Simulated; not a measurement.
# Sn2GeSe2 and its competing phases

Computed with an electronic-structure code, DFT PBE, scalar-relativistic, plane waves, PAW. Settings: cutoff 420 eV, Γ-centred meshes spaced at most about 0.3 Å⁻¹, and about 0.25 Å⁻¹ or finer for metals (2π included), Gaussian smearing. No spin polarisation.

Formation energies are uncorrected and refer to the elements' standard structures at the same level. The references include grey tin.

These are static total energies at zero pressure. Weakly bound directions are ill-defined at this level, which has no dispersion term (SnSe Pnma). The reference form of Se is held partly by dispersion forces, which this level lacks.

The competitors are the elements and 8 reference phases of this chemical system (from databases or known types: Ge4Se9, GeSe, GeSe2, Sn3Ge, SnGe, SnGe2, SnSe, SnSe2), relaxed at the same level; other known phases may be missing.

The candidate was reached from: TmSi2Ru2 type (I4/mmm).

```cif
data_structure
_symmetry_space_group_name_H-M 'I4/mmm'
_symmetry_Int_Tables_number 139
_cell_length_a 5.8453
_cell_length_b 5.8453
_cell_length_c 8.1671
_cell_angle_alpha 90.000
_cell_angle_beta 90.000
_cell_angle_gamma 90.000
_cell_volume 279.05
loop_
_atom_site_label
_atom_site_type_symbol
_atom_site_symmetry_multiplicity
_atom_site_Wyckoff_symbol
_atom_site_fract_x
_atom_site_fract_y
_atom_site_fract_z
_atom_site_occupancy
Sn1 Sn 4 d 0.00000 0.50000 0.25000 1
Ge1 Ge 2 a 0.00000 0.00000 0.00000 1
Se1 Se 4 e 0.00000 0.00000 0.32708 1
```

**Question.** Into what would it decompose?

**Answer.** Its formation energy is 0.094 eV/atom. The lowest competing mixture at this composition is this:

```csv
phase,space group,source,share of atoms,ΔE_f (eV/atom)
Ge,-,element,0.2000,-0.0032
SnSe,Pnma (No. 62),Materials Project,0.8000,-0.438
```

The lowest database cell of Ge (-0.0032) lies slightly below the reference, hence the non-zero entry.

The mixture lies at -0.351 eV/atom, and the candidate lies 0.44 eV/atom above it (0.45 eV/atom from unrounded values). The candidate matches no cell in the subsets of the Crystallography Open Database and the Materials Project at hand. The margin is far too high for a likely synthesis.
